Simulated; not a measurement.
InGaP2:
```xyz
4
Lattice="2.0069 1.1587 6.5875 -2.0069 1.1587 6.5875 0.0000 -2.3173 6.5875" Properties=species:S:1:pos:R:3 pbc="T T T"
In     0.0000     0.0000     9.8693
Ga     0.0000     0.0000    19.7578
P      0.0000     0.0000    17.4048
P      0.0000     0.0000     7.3152
```

Relaxed with r²SCAN. Special points in fractions of this cell's reciprocal vectors: Γ (0.000, 0.000, 0.000); T (0.500, 0.500, 0.500); H2 (0.813, 0.187, 0.500); H0 (0.500, -0.187, 0.187); L (0.500, 0.000, 0.000); S0 (0.344, -0.344, 0.000); S2 (0.656, 0.000, 0.344); F (0.500, 0.000, 0.500).

Task: List the band energies nearest the valence-band maximum at these points for DFT-r²SCAN with PAW potentials.

Result: In eV from the valence-band maximum; about four levels below and three above (degenerate sets whole), none deeper than 8.9 eV; points with the same levels are listed once.

| k | below | above |
|---|---|---|
| Γ | -1.27 -1.27 -0.21 0.00 0.00 | 1.09 2.10 4.09 4.09 |
| T | -1.05 -1.05 -0.40 -0.40 | 1.55 2.84 4.58 4.58 |
| H2 | -3.78 -3.46 -2.26 -2.00 | 2.86 2.98 5.14 |
| L | -3.23 -3.07 -2.31 -1.71 | 2.25 3.18 4.73 |
| S0 | -3.91 -3.38 -2.36 -1.99 | 2.62 3.85 4.47 |
| F | -2.70 -2.69 -1.21 -1.08 | 1.57 1.91 2.30 |

Space group R3m. The workflow started from a Materials Project entry (that database holds measured and hypothetical structures alike); the Crystallography Open Database copy checked does not list it. With In and Ga taken as one species the cell has the higher symmetry F-43m, so it may be an ordered model of a mixed-site phase. Its standing as an ambient phase is unchecked. The r²SCAN relaxation kept the symmetry of its start; of distortions, only those at the zone centre were tested. Spin–orbit coupling is left out wherever it is not named.

Potentials: the later of the program's two PAW sets.
